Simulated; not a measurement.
AlB2 in space group P6/mmm (No. 191; Al on 1a, B on 2d) at seven volumes, plane-wave PAW LDA, shape and atoms relaxed at each. One row is withheld.

```tsv
V (Å³/atom)	P (GPa)
7.504	21.89
7.751	13.50
7.999	6.38
8.246	-0.01
8.493	-5.36
8.741	?
8.988	-13.82
```

Task: Fit the shown pressures and predict the withheld one.

Result: P = (3/2)B₀(x^(7/2) − x^(5/2))[1 + (3/4)(B′ − 4)(x − 1)] with x = (V₀/V)^(2/3). Least squares on the six rows gives V₀ = 8.248 Å³/atom, B₀ = 192 GPa, B′ = 4.01. At V = 8.741, x = 0.9620 and P = -9.92 GPa. The run itself gave -10.01 GPa.

The LDA relaxation kept the symmetry of its start; of distortions, only those at the zone centre were tested.

Potentials: the later of the program's two PAW sets.
